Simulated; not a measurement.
Input file of a DFT run on RaBi3 with the program:

```yaml
crystal:
  lattice:
    - [5.2351259861, 0.0, 0.0]
    - [0.0, 10.4702519722, 0.0]
    - [0.0, 0.0, 5.2351259861]
  atoms:
    - { symbol: Ra, position: [-0.0022646615, 0.0216959919, -0.0020022505] }
    - { symbol: Bi, position: [-0.02802051, 0.2608044698, 0.4736820562] }
    - { symbol: Bi, position: [0.5096146193, 0.001386723, 0.4745160121] }
    - { symbol: Bi, position: [0.487406326, 0.2453667678, 0.0187647844] }
    - { symbol: Ra, position: [0.011646544, 0.49961379, 0.0128625025] }
    - { symbol: Bi, position: [0.0442512183, 0.7469889778, 0.4622772948] }
    - { symbol: Bi, position: [0.5089196921, 0.5129284363, 0.5108075493] }
    - { symbol: Bi, position: [0.5232029024, 0.7522240208, -0.0065789901] }
basis:
  ecutwfc: 600
  ecutrho_ratio: 5
kpoints:
  mp_grid: { grid: [5, 3, 5] }
hamiltonian:
  xc: pbe
scf:
  occupations: { method: gaussian, width: 0.05 }
output:
  forces: true
  stress: true
  eigenvalues: true
relax:
  f_tol: 0.02
  max_steps: 80
  cell: { stress_tol: 0.2, fix: [volume] }
```

The start was a prototype's sites filled with these elements, not a measured cell.

Problem. What will the run give?

Solution. Energy lowered by 37.6 meV/atom, pressure 0.6 GPa, gap on the mesh zero (metallic) (PBE, scalar-relativistic).

The output:

```
Pseudopotentials: kind: paw
Pseudopotential: Ra, paw, valence charge 20, recommended cutoff 540 eV (normal), Ra.paw
Pseudopotential: Bi, paw, valence charge 15, recommended cutoff 420 eV (normal), Bi.paw
Crystal: 8 atoms, lattice volume = 286.953 Å³
Basis set: ecut = 600 eV, 9629 PW (Γ), exchange–correlation on 96×192×96 points (8 copies of the dense FFT grid, shifted against one another)
Bands: 78, of which v1, the nominal top of the filled ones, is band 65 counted from 1 (64 counted from 0)
Symmetry: 1 space group operations
Space group: P1 (ITA 1), of the structure as read, at distance tolerance 6.6e-5 Å
k-points: 38 of 75 (time reversal used)
Initial density: superposition of atomic densities (chi_scale 0.1, normalization cell, long waves kept (reshape's long-wave potential 0.07 eV rms))
Initial wavefunctions: pseudopotential atomic-orbital guess
Functional: x = pbe(κ = 0.804, μ = 0.21951), c = pbe(β = 0.06672)
```

```
SCF iter   1: F=—  HF=-105106.158551 eV  |F-HF|=—  |Δ(HF+E_count)|=         —  Δρ=4.58e-2  dr2=2.44e1
SCF iter   2: F=—  HF=-105101.738674 eV  |F-HF|=—  |Δ(HF+E_count)|=    4.42e0  Δρ=2.64e-2  dr2=1.00e1
SCF iter   3: F=—  HF=-105098.667161 eV  |F-HF|=—  |Δ(HF+E_count)|=    3.07e0  Δρ=6.82e-3  dr2=5.99e-1
SCF iter   4: F=—  HF=-105098.484199 eV  |F-HF|=—  |Δ(HF+E_count)|=   1.83e-1  Δρ=2.78e-3  dr2=2.76e-2
SCF iter   5: F=—  HF=-105098.484861 eV  |F-HF|=—  |Δ(HF+E_count)|=   6.62e-4  Δρ=8.79e-4  dr2=3.06e-3
SCF iter   6: F=—  HF=-105098.484870 eV  |F-HF|=—  |Δ(HF+E_count)|=   9.09e-6  Δρ=1.91e-4  dr2=2.25e-4
SCF iter   7: F=—  HF=-105098.484888 eV  |F-HF|=—  |Δ(HF+E_count)|=   1.79e-5  Δρ=6.65e-5  dr2=2.44e-5
SCF iter   8: F=—  HF=-105098.484800 eV  |F-HF|=—  |Δ(HF+E_count)|=   8.80e-5  Δρ=2.15e-5  dr2=3.03e-6
SCF iter   9: F=—  HF=-105098.484800 eV  |F-HF|=—  |Δ(HF+E_count)|=   1.09e-7  Δρ=7.67e-6  dr2=2.87e-7
SCF iter  10: F=-105098.484800 eV  HF=-105098.484800 eV  |F-HF|=2.59e-9  |Δ(HF+E_count)|=   3.65e-8  Δρ=2.31e-6  dr2=1.89e-8
...
SCF 1 converged in 10 iterations: F = -105098.484800 eV  dr2 = 1.89e-8
SCF 2 converged in 8 iterations: F = -105098.743376 eV  dr2 = 2.06e-7
SCF 3 converged in 6 iterations: F = -105098.761859 eV  dr2 = 5.46e-7
SCF 4 converged in 7 iterations: F = -105098.769205 eV  dr2 = 3.86e-8
SCF 5 converged in 8 iterations: F = -105098.759158 eV  dr2 = 2.87e-8
SCF 6 converged in 10 iterations: F = -105098.779955 eV  dr2 = 9.01e-11
SCF 7 converged in 7 iterations: F = -105098.784651 eV  dr2 = 2.70e-8
SCF 8 converged in 7 iterations: F = -105098.785600 eV  dr2 = 3.20e-8
...
SCF iter   2: F=—  HF=-105098.785595 eV  |F-HF|=—  |Δ(HF+E_count)|=   5.25e-5  Δρ=1.03e-5  dr2=2.20e-8
SCF iter   3: F=—  HF=-105098.785600 eV  |F-HF|=—  |Δ(HF+E_count)|=   5.25e-6  Δρ=9.44e-7  dr2=4.18e-9
SCF iter   4: F=-105098.785600 eV  HF=-105098.785600 eV  |F-HF|=1.69e-8  |Δ(HF+E_count)|=   7.68e-9  Δρ=6.28e-7  dr2=7.88e-10
SCF 9 converged in 4 iterations: F = -105098.785600 eV  dr2 = 7.88e-10
```

```
SCF converged after 4 iterations
Free energy (F): -105098.785600 eV
E sigma→0 (E₀):  -105098.781985 eV
Entropy (-TS):   -0.007230 eV (-0.904 meV/atom)
Fermi energy:    10.922787 eV
--- Per-component energies (eV) ---
  E_band       = -1627.813333
  E_kinetic    = 2466.037978
  E_local      = -14493.052911  (includes V_loc(G=0)·N_el)
  E_nonlocal   = 4325.742763
  E_hartree    = 4945.027421
  E_xc         = -2104.572779
  E_vxc        = -1255.651016  (∫ρ·V_xc dr)
  E_paw        = -86836.256750  (= ΣΔE_a)
  E_vpaw       = -2560.945611  (= ΣTr[D̂ρ^β])
  E_aug_tail   = 0.000551  (compensation charges beyond the density's cutoff)
  E_ewald      = -13401.704642
  E_smearing   = -0.007230  (= −TS)
--- Forces (eV/Å), atoms counted from 1 ---
  atom   1  Ra    -0.00101668    -0.00218421     0.00049555
  atom   2  Bi     0.00051274    -0.00028674    -0.00161549
  atom   3  Bi     0.00137550     0.00000893    -0.00324731
  atom   4  Bi     0.00116625    -0.00005321     0.00270445
  atom   5  Ra    -0.00137048     0.00310719    -0.00033470
  atom   6  Bi    -0.00509537    -0.00071113    -0.00183151
  atom   7  Bi     0.00197750    -0.00012388    -0.00107931
  atom   8  Bi     0.00245272     0.00024424     0.00490910
--- Stress (GPa, compression-positive) ---
        0.583363       0.000191       0.000229
        0.000191       0.625708      -0.001797
        0.000229      -0.001797       0.566448
  P = ⅓ Tr σ = 0.5918 GPa (5.918 kbar)
--- Relaxed structure (8 steps of the walk, 7 accepted, 1 SCFs on fresh bases) ---
  F+E_penalty+E_count = -105098.78559985 eV   max|allowed force component| = 5.096e-3 eV/Å   (the final SCF, on the basis selected at the relaxed cell)
  cell:  # Å, volume = 286.9534 Å³
    - [5.23760, -0.00001, 0.00530]
    - [-0.00001, 10.48361, 0.00038]
    - [0.00530, 0.00019, 5.22599]
  atoms:
    - { symbol: Ra, position: [0.00971, 0.00551, -0.00913] }
    - { symbol: Bi, position: [-0.05283, 0.25513, 0.49175] }
    - { symbol: Bi, position: [0.51017, -0.00222, 0.49027] }
    - { symbol: Bi, position: [0.50896, 0.25512, 0.04663] }
    - { symbol: Ra, position: [0.00971, 0.50472, -0.00918] }
    - { symbol: Bi, position: [0.04954, 0.75514, 0.49140] }
    - { symbol: Bi, position: [0.51013, 0.51249, 0.49011] }
    - { symbol: Bi, position: [0.50937, 0.75511, -0.04753] }
```

No spin–orbit coupling, a notable omission for heavy elements. The k-mesh is coarse, so small energy differences aren't converged.

Run time: the PBE fixed-volume relaxation behind this (8 atoms in its input) took 25 min on 2 threads (processor not recorded). The program was a development build.
